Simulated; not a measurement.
hypothetical Ti (diamond)

```
Ti
1.0
    0.00000     2.83954     2.83954
    2.83954     0.00000     2.83954
    2.83954     2.83954     0.00000
Ti
2
Cartesian
  1.41977   1.41977   1.41977
  0.00000   0.00000   0.00000
```

Equation-of-state scan: isotropic scaling of the cell above, V₀ being its volume. Symmetry pins the atoms to their sites.

The numbers are results of PBE (plane waves to 420 eV, PAW, scalar-relativistic), not measurements. k mesh 14×14×14 (Γ-centred), Fermi-Dirac smearing 0.05 eV. The energy includes the smearing's −TS. Compression counts positive. Ti is run without spin polarisation. Ti was placed on the diamond prototype; in this space group it isn't among the measured cells at hand, so it is a hypothetical phase, unless it forms under other conditions; titanium is hcp (space group No. 194) at ambient conditions and bcc (No. 229) at high temperature. Ti was relaxed with its symmetry unable to fall. The zero of ΔE is the relaxed starting cell. The last digit holds for this mesh only.

```
V (Å³/atom)  ΔE (meV/atom)
-----------  -------------
21.522                 9.8
21.751                 6.8
21.979            withheld
22.208                 2.5
22.437                 1.1
22.666                 0.3
22.895                 0.0
23.124                 0.2
23.353                 1.0
23.582                 2.2
23.811                 3.9
24.040                 6.1
24.269                 8.6
```

Fit a third-order Birch-Murnaghan form (E₀, V₀, B₀, B₀′ free) to the given rows and predict ΔE at V = 21.979.

Least squares on the 12 given rows: ΔE = E₀ + (9V₀B₀/16)·y²·[2 + (B₀′ − 4)y], y = (V₀/V)^(2/3) − 1, with V₀ = 22.906 Å³/atom, B₀ = 35.80 GPa (160.2 GPa = 1 eV/Å³; the term in eV is multiplied by 1000), B₀′ = 1.42, E₀ = 0.02 meV/atom; root-mean-square residual 0.03 meV/atom. At 21.979 the fit gives 4.3 meV/atom; the calculation gives 4.4 meV/atom, so the two agree to about the rounding of the table. For the pressure the fit gives 1.5 GPa against the computed 1.5 GPa.

(A scan under strain: stresses follow from slopes of the energy per volume, elastic moduli from its curvatures.)
